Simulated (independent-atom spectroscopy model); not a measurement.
**Angle-resolved photoemission from 0.44 nm TiO₂ on SiO₂**

Simulated: angle-resolved photoelectron peak ratio of a uniform film on a substrate, with effective attenuation lengths from TPP-2M inelastic mean free paths (nominal band gaps) corrected for elastic scattering by the single-scattering albedo, Dirac-Hartree-Slater cross sections, magic-angle geometry in the dipole approximation. Angles are from the surface normal. Film TiO₂ (4.22 g/cm³) on SiO₂ (2.2 g/cm³), photon energy 1486.7 eV, peaks Ti 2p3/2 (film) and Si 2s (substrate).

Attenuation lengths: 1.86 nm for the film peak in the film, 2.32 nm for the substrate peak in the film and 3.46 nm in the substrate.

The ratio is R = R∞·[1 − exp(−d/(L_f cos θ))]/exp(−d/(L_s cos θ)), with L_f and L_s the first two lengths and R∞ = 4.129 the ratio of the bulk signals, which holds the third.

```csv
emission angle (°),film/substrate ratio
0,1.05
10,1.07
20,1.13
30,1.23
40,1.41
45,1.54
50,1.71
55,1.94
```
